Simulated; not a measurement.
MoSe$_{2}$:
```xyz
6
Lattice="3.3198 0.0000 0.0000 -1.6599 2.8751 0.0000 0.0000 0.0000 13.6388" Properties=species:S:1:pos:R:3 pbc="T T T"
Mo     1.6599     0.9584    10.2291
Mo     0.0000     1.9167     3.4097
Se     0.0000     1.9167    11.8825
Se     1.6599     0.9584     1.7563
Se     1.6599     0.9584     5.0631
Se     0.0000     1.9167     8.5757
```

Relaxed with r²SCAN. Special points in fractions of this cell's reciprocal vectors: Γ (0.000, 0.000, 0.000); M (0.500, 0.000, 0.000); K (0.333, 0.333, 0.000); A (0.000, 0.000, 0.500); L (0.500, 0.000, 0.500); H (0.333, 0.333, 0.500).

Problem. List the band energies nearest the valence-band maximum at these points for DFT-r²SCAN with PAW potentials.

Solution. In eV from the valence-band maximum; about four levels below and three above (degenerate sets whole), none deeper than 8.9 eV; points with the same levels are listed once.

```tsv
k	below	above
Γ	-1.58 -1.58 -1.18 -0.82 0.00	2.67 2.67 2.70 2.70
M	-1.18 -1.06 -1.03 -0.99	1.68 1.70 2.03
K	-2.46 -2.46 -0.35 -0.25	1.22 1.22 2.19
A	-1.59 -1.59 -1.59 -1.59 -0.21 -0.21	2.68 2.68 2.68 2.68
L	-1.12 -1.12 -1.01 -1.01	1.69 1.69 2.14 2.14
H	-2.53 -2.53 -0.30 -0.30	1.23 1.23 2.50 2.50
```

Space group P6_3/mmc. The cell was relaxed with r²SCAN under the symmetry of its start. The run is not spin-polarised. A crystal of weakly bound layers computed without a dispersion correction: the cell and the soft elastic constants depend strongly on that. Spin–orbit coupling is left out wherever it is not named.

Potentials: the earlier of the program's two PAW sets.
